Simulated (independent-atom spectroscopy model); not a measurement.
X-ray reflectivity of ZrO₂ / GaN

Simulated: specular X-ray reflectivity by Parratt recursion with Névot-Croce roughness and Henke factors; no beam divergence or background; θ is the grazing angle of incidence, not 2θ. Photon energy 8047.8 eV; layers from the top.

```
layer  density (g/cm³)  thickness (nm)  roughness of its top (nm)
 ZrO₂             5.17            40.6                       0.26
  GaN             6.15       substrate                       0.63
```

(θ (°), log₁₀ R): (0.070, -0.01), (0.090, -0.01), (0.110, -0.01), (0.130, -0.02), (0.150, -0.02), (0.170, -0.02), (0.190, -0.03), (0.210, -0.03), (0.230, -0.04), (0.250, -0.05), (0.270, -0.06), (0.290, -0.09), (0.310, -0.18), (0.330, -0.45), (0.350, -1.03), (0.370, -0.95), (0.390, -1.09), (0.410, -1.47), (0.430, -1.47), (0.450, -1.45), (0.470, -1.65), (0.490, -1.91), (0.510, -1.88), (0.530, -1.84), (0.550, -1.97), (0.570, -2.20), (0.590, -2.26), (0.610, -2.19), (0.630, -2.21), (0.650, -2.37), (0.670, -2.55), (0.690, -2.54), (0.710, -2.48), (0.730, -2.52), (0.750, -2.68), (0.770, -2.83), (0.790, -2.80), (0.810, -2.74), (0.830, -2.78), (0.850, -2.93), (0.870, -3.06), (0.890, -3.03), (0.910, -2.97), (0.930, -3.00), (0.950, -3.13), (0.970, -3.26), (0.990, -3.25), (1.010, -3.19), (1.030, -3.20), (1.050, -3.31), (1.070, -3.44), (1.090, -3.46), (1.110, -3.39), (1.130, -3.39), (1.150, -3.47), (1.170, -3.60), (1.190, -3.64), (1.210, -3.59), (1.230, -3.56), (1.250, -3.62)

The reflectivity stays below one half from 0.33° on. Away from its ends the grid shows 10 minima deeper than 0.02 in log₁₀ R, and log₁₀ R is -3.6 at 1.25°.
